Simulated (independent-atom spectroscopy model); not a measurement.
## X-ray reflectivity of GaP / GaAs

Calculated: specular X-ray reflectivity by Parratt recursion with Névot-Croce roughness and Henke factors; no beam divergence or background; θ is the grazing angle of incidence, not 2θ. Photon energy 8047.8 eV; layers from the top.

```
layer  density (g/cm³)  thickness (nm)  roughness of its top (nm)
  GaP             3.92            22.2                       0.69
 GaAs             5.32       substrate                        0.1
```

```tsv
θ (°)	log₁₀ R
0.09	-0.01
0.13	-0.01
0.17	-0.02
0.21	-0.03
0.25	-0.05
0.29	-0.34
0.33	-0.72
0.37	-1.39
0.41	-2.20
0.45	-1.81
0.49	-1.88
0.53	-2.35
0.57	-2.91
0.61	-2.61
0.65	-2.52
0.69	-2.78
0.73	-3.37
0.77	-3.42
0.81	-3.11
0.85	-3.13
0.89	-3.49
0.93	-4.15
0.97	-3.84
1.01	-3.57
1.05	-3.66
1.09	-4.12
1.13	-4.84
1.17	-4.23
1.21	-3.99
1.25	-4.13
1.29	-4.72
1.33	-5.46
1.37	-4.59
1.41	-4.39
1.45	-4.57
1.49	-5.30
1.53	-5.89
1.57	-4.92
1.61	-4.76
1.65	-4.98
```

The reflectivity stays below one half from 0.29° on. Away from its ends the grid shows 7 minima deeper than 0.02 in log₁₀ R, and log₁₀ R is -5.0 at 1.65°.
